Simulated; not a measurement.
Phonons of hypothetical Ga (diamond) at Γ, L = (0.5, 0.0, 0.0), X = (0.5, 0.5, 0.0).

hypothetical Ga (diamond)

```xyz
2
Lattice="0.0000 2.8790 2.8790 2.8790 0.0000 2.8790 2.8790 2.8790 0.0000" Properties=species:S:1:pos:R:3 pbc="T T T"
Ga     4.3184     4.3184     4.3184
Ga     2.8790     2.8790     2.8790
```

All values below come from PBEsol (plane waves to 420 eV, PAW, scalar-relativistic). Harmonic phonons by density-functional perturbation theory on a 14×14×14 k mesh, in cm⁻¹ and rounded to 5; i marks imaginary ones, q is in fractions of the reciprocal vectors of the cell shown, and the three acoustic modes at Γ are left out. Ga was placed on the diamond prototype; in this space group it isn't among the measured cells at hand, so it is a hypothetical phase, unless it forms under other conditions. Ga was relaxed with its symmetry unable to fall.

```csv
q,wavenumbers (cm⁻¹)
Γ,170 (×3)
"L = (0.5, 0.0, 0.0)","35i (×2), 30, 165, 180 (×2)"
"X = (0.5, 0.5, 0.0)","35i (×2), 115 (×2), 195 (×2)"
```

The structure is unstable at this level: the lowest modes are about 35i cm⁻¹, at both L and X.

Highest mode: 195 cm⁻¹ at X = (0.5, 0.5, 0.0).
